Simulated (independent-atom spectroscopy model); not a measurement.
DyGe₂Pd₂: ion backscattering

Material: DyGe₂Pd₂, density 9.541 g/cm³ (from a DFT-relaxed cell). Simulated ion backscattering from a thin film (Rutherford cross sections with L'Ecuyer screening, mean atomic weights, no energy loss or resonances); ideal resolution, and atoms about as light as the ion give no peak.

Conditions: 0.1 MeV ¹H ions, scattering angle 160°.

| energy (keV) | assignment | relative intensity | kinematic factor | cross section (b/sr) |
| --- | --- | --- | --- | --- |
| 94.8 | Ge | 50.0 | 0.9476 | 134 |
| 96.4 | Pd | 100.0 | 0.9639 | 268 |
| 97.6 | Dy | 97.3 | 0.9762 | 521 |
